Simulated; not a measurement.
GaAs (space group I-4m2)

```cif
data_As2Ga2
_chemical_formula_sum 'Ga2 As2'
_space_group_name_H-M_alt 'I-4m2'
_space_group_IT_number 119
_space_group_name_Hall 'I -4 -2'
_cell_length_a 5.08524
_cell_length_b 5.08524
_cell_length_c 2.82907
_cell_angle_alpha 90.000
_cell_angle_beta 90.000
_cell_angle_gamma 90.000
loop_
_atom_site_label
_atom_site_type_symbol
_atom_site_symmetry_multiplicity
_atom_site_Wyckoff_symbol
_atom_site_fract_x
_atom_site_fract_y
_atom_site_fract_z
_atom_site_occupancy
Ga1 Ga 2 d 0.50000 0.00000 0.25000 1
As1 As 2 a 0.00000 0.00000 0.00000 1
```
(The calculation used a cell of 2 atoms; values per cell refer to that cell.)

The volume is varied about the relaxed value V₀ at fixed cell shape. The atoms relax within the cell's symmetry.

All values below come from PBEsol (plane waves to 420 eV, PAW, scalar-relativistic). k mesh 19×19×19 (Γ-centred), Fermi-Dirac smearing 0.05 eV. Energies are smeared free energies. Stress and pressure are positive under compression. GaAs was relaxed with its symmetry unable to fall. The relaxation of GaAs began in Imm2 and ended in this group. This structure of GaAs comes from the Materials Project and wasn't matched to a measured cell, so whether it has been observed is unchecked; the measured ambient cells at hand have space group No. 216. ΔE is measured from the relaxed starting cell.

```json
[
 {"V/V₀": "0.840", "P (GPa)": "___", "ΔE (kJ/mol of atoms)": "___"},
 {"V/V₀": "0.867", "P (GPa)": "15.6", "ΔE (kJ/mol of atoms)": "10.0"},
 {"V/V₀": "0.893", "P (GPa)": "11.5", "ΔE (kJ/mol of atoms)": "6.0"},
 {"V/V₀": "0.920", "P (GPa)": "7.9", "ΔE (kJ/mol of atoms)": "3.2"},
 {"V/V₀": "0.947", "P (GPa)": "4.8", "ΔE (kJ/mol of atoms)": "___"},
 {"V/V₀": "0.973", "P (GPa)": "2.2", "ΔE (kJ/mol of atoms)": "0.3"},
 {"V/V₀": "1.000", "P (GPa)": "-0.1", "ΔE (kJ/mol of atoms)": "0.0"},
 {"V/V₀": "1.027", "P (GPa)": "-2.0", "ΔE (kJ/mol of atoms)": "0.3"},
 {"V/V₀": "1.053", "P (GPa)": "-3.6", "ΔE (kJ/mol of atoms)": "___"},
 {"V/V₀": "1.080", "P (GPa)": "-5.1", "ΔE (kJ/mol of atoms)": "2.4"},
 {"V/V₀": "1.107", "P (GPa)": "-6.3", "ΔE (kJ/mol of atoms)": "4.1"},
 {"V/V₀": "1.133", "P (GPa)": "-7.4", "ΔE (kJ/mol of atoms)": "6.1"},
 {"V/V₀": "1.160", "P (GPa)": "-8.3", "ΔE (kJ/mol of atoms)": "8.4"}
]
```

**Question.** Some entries are withheld; supply them.

**Answer.** 
- 0.840, P (GPa): 20.5
- 0.840, ΔE (kJ/mol of atoms): 15.3
- 0.947, ΔE (kJ/mol of atoms): 1.3
- 1.053, ΔE (kJ/mol of atoms): 1.1

(A scan under strain: stresses follow from slopes of the energy per volume, elastic moduli from its curvatures.)
